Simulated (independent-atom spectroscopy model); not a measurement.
## X-ray reflectivity of Zr / AlN / TaN / TiSi₂ / InP

Model calculation of the specular X-ray reflectivity by Parratt recursion with Névot-Croce roughness and Henke factors; no beam divergence or background; θ is the grazing angle of incidence, not 2θ. Photon energy 8047.8 eV; layers from the top.

```
layer  density (g/cm³)  thickness (nm)  roughness of its top (nm)
   Zr             6.24            14.3                       0.17
  AlN             3.07            3.57                       0.78
  TaN             13.8            22.5                       0.64
TiSi₂              3.6            12.2                       0.15
  InP             4.81       substrate                          1
```

(θ (°), log₁₀ R): (0.070, -0.01), (0.090, -0.01), (0.110, -0.02), (0.130, -0.02), (0.150, -0.02), (0.170, -0.03), (0.190, -0.03), (0.210, -0.04), (0.230, -0.05), (0.250, -0.05), (0.270, -0.07), (0.290, -0.08), (0.310, -0.11), (0.330, -0.16), (0.350, -0.32), (0.370, -1.19), (0.390, -0.51), (0.410, -0.25), (0.430, -0.24), (0.450, -0.34), (0.470, -0.59), (0.490, -1.08), (0.510, -1.51), (0.530, -1.20), (0.550, -0.87), (0.570, -0.86), (0.590, -1.12), (0.610, -1.51), (0.630, -1.43), (0.650, -1.38), (0.670, -1.58), (0.690, -1.96), (0.710, -2.09), (0.730, -2.13), (0.750, -2.40), (0.770, -2.33), (0.790, -1.88), (0.810, -1.67), (0.830, -1.67), (0.850, -1.91)

The reflectivity stays below one half from 0.45° on. Away from its ends the grid shows 4 minima deeper than 0.02 in log₁₀ R, and log₁₀ R is -1.9 at 0.85°.
